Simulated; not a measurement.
Q: Each is relaxed and computed with r²SCAN (plane waves, PAW). Which is the only metal?
(A) Ca6Sb2PN, Fm-3m (Ca on 24e, Sb on 8c, P on 4a, N on 4b)
(B) EuSbAu, P6_3/mmc (Eu on 2a, Sb on 2c, Au on 2d)
(C) LuCl3, P6_3/mmc (Lu on 2d, Cl on 6h)
(D) MnAuO2, P-1 (Mn on 1h, Au on 1c, O on 2i)

A: B, EuSbAu, P6_3/mmc (Eu on 2a, Sb on 2c, Au on 2d). EuSbAu: metal; Ca6Sb2PN: gap 0.97 eV (direct); LuCl3: gap 4.16 eV; MnAuO2: gap 0.48 eV (indirect). The 4f shell is in the valence, and the state reached may lie above the lowest one. Spin orders computed, not proven ground states: EuSbAu, P6_3/mmc (Eu on 2a, Sb on 2c, Au on 2d) ferromagnetic; MnAuO2, P-1 (Mn on 1h, Au on 1c, O on 2i) antiferromagnetic. Typed or built starts, not in the databases checked: Ca6Sb2PN, Fm-3m (Ca on 24e, Sb on 8c, P on 4a, N on 4b). Standing as an ambient phase not checked: EuSbAu, P6_3/mmc (Eu on 2a, Sb on 2c, Au on 2d); MnAuO2, P-1 (Mn on 1h, Au on 1c, O on 2i). LuCl3 is monoclinic at ambient conditions, so the hexagonal cell here is a hypothetical form. Weakly bound layers, chains or molecules computed without a dispersion correction, so cells and soft constants are ill determined: LuCl3, P6_3/mmc (Lu on 2d, Cl on 6h). All cells were relaxed under the symmetry of their starts (and spin orders); stability against distortions was not tested throughout. No Hubbard U is applied. Spin–orbit coupling is left out wherever it is not named.

Potentials: the later of the program's two PAW sets.
